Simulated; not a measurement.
CeP2Ru2:
```yaml
crystal:
  lattice:
    - [-2.02935, 2.02935, 4.90238]
    - [2.02935, -2.02935, 4.90238]
    - [2.02935, 2.02935, -4.90238]
  atoms:
    - { symbol: Ce, position: [0.00000, 0.00000, 0.00000] }
    - { symbol: P, position: [0.37130, 0.37130, 0.00000] }
    - { symbol: P, position: [0.62870, 0.62870, 0.00000] }
    - { symbol: Ru, position: [0.75000, 0.25000, 0.50000] }
    - { symbol: Ru, position: [0.25000, 0.75000, 0.50000] }
```

Relaxed with r²SCAN. The run started spin-polarised and ended ferromagnetic, with small opposite moments on Ru.

Task: Which orbitals make up the states near the Fermi level in r²SCAN (plane waves, PAW)?

Result: Within 0.5 eV of the Fermi level: Ce 4f 59 %, Ru 4d 19 %, Ce 5d 10 %, P 3p 7 %. Projections are on Löwdin-orthogonalised atomic valence shells; empty p or d shells of many metals are not among them.

Task: Tabulate the density of states.

Result: States/eV per cell of 5 atoms, in 0.25 eV bins, energy from the Fermi level.

| E (eV) | total | Ru 4d | Ce 4f | P 3p |
|---|---|---|---|---|
| -7.85 | 0.12 | 0.03 | 0.00 | 0.07 |
| -7.60 | 0.32 | 0.09 | 0.00 | 0.18 |
| -7.35 | 1.12 | 0.33 | 0.00 | 0.58 |
| -7.10 | 1.67 | 0.48 | 0.01 | 0.85 |
| -6.85 | 2.78 | 0.79 | 0.01 | 1.35 |
| -6.60 | 2.96 | 0.80 | 0.01 | 1.52 |
| -6.35 | 3.51 | 1.19 | 0.01 | 1.70 |
| -6.10 | 3.45 | 1.45 | 0.01 | 1.51 |
| -5.85 | 4.35 | 1.84 | 0.02 | 2.01 |
| -5.60 | 3.36 | 1.18 | 0.01 | 1.77 |
| -5.35 | 3.25 | 1.11 | 0.01 | 1.63 |
| -5.10 | 4.90 | 1.88 | 0.03 | 2.34 |
| -4.85 | 6.14 | 2.97 | 0.04 | 2.56 |
| -4.60 | 2.78 | 1.56 | 0.02 | 0.94 |
| -4.35 | 2.42 | 1.55 | 0.03 | 0.56 |
| -4.10 | 3.16 | 1.97 | 0.03 | 0.68 |
| -3.85 | 3.52 | 2.20 | 0.02 | 0.56 |
| -3.60 | 2.16 | 1.47 | 0.02 | 0.38 |
| -3.35 | 3.88 | 2.74 | 0.03 | 0.61 |
| -3.10 | 3.46 | 2.53 | 0.03 | 0.39 |
| -2.85 | 4.81 | 3.65 | 0.05 | 0.36 |
| -2.60 | 4.78 | 3.55 | 0.07 | 0.46 |
| -2.35 | 5.26 | 4.36 | 0.10 | 0.22 |
| -2.10 | 4.57 | 3.71 | 0.10 | 0.24 |
| -1.85 | 3.64 | 2.85 | 0.08 | 0.25 |
| -1.60 | 4.37 | 3.44 | 0.12 | 0.20 |
| -1.35 | 4.01 | 2.69 | 0.14 | 0.30 |
| -1.10 | 2.55 | 1.57 | 0.16 | 0.26 |
| -0.85 | 2.28 | 1.18 | 0.25 | 0.27 |
| -0.60 | 2.96 | 1.09 | 0.65 | 0.30 |
| -0.35 | 3.23 | 0.73 | 1.62 | 0.24 |
| -0.10 | 2.51 | 0.73 | 0.95 | 0.25 |
| 0.15 | 6.80 | 0.92 | 4.96 | 0.31 |
| 0.40 | 5.51 | 1.04 | 3.20 | 0.51 |
| 0.65 | 9.11 | 1.39 | 6.33 | 0.55 |
| 0.90 | 16.55 | 1.86 | 13.37 | 0.54 |
| 1.15 | 15.81 | 1.82 | 12.95 | 0.42 |
| 1.40 | 8.16 | 2.38 | 4.15 | 0.65 |
| 1.65 | 6.74 | 1.05 | 3.85 | 0.64 |
| 1.90 | 3.12 | 0.67 | 0.79 | 0.58 |
| 2.15 | 2.53 | 0.52 | 0.38 | 0.52 |
| 2.40 | 2.30 | 0.39 | 0.26 | 0.48 |

Space group I4/mmm. The first step of the workflow began from a Materials Project structure, measured or hypothetical; the Crystallography Open Database copy checked does not list it. Its standing as an ambient phase is unchecked. The r²SCAN relaxation kept the symmetry of its start; its stability against distortions is not shown here. Spin order of the final state: ferromagnetic, the only order run, not a proven ground state. The 4f shell is in the valence, and the state reached may lie above the lowest one. Other orbital occupations within this spin state were not tried. No Hubbard U is applied. Scalar-relativistic: spin–orbit coupling is off unless named, which matters more the heavier the elements.

Potentials: the later of the program's two PAW sets.
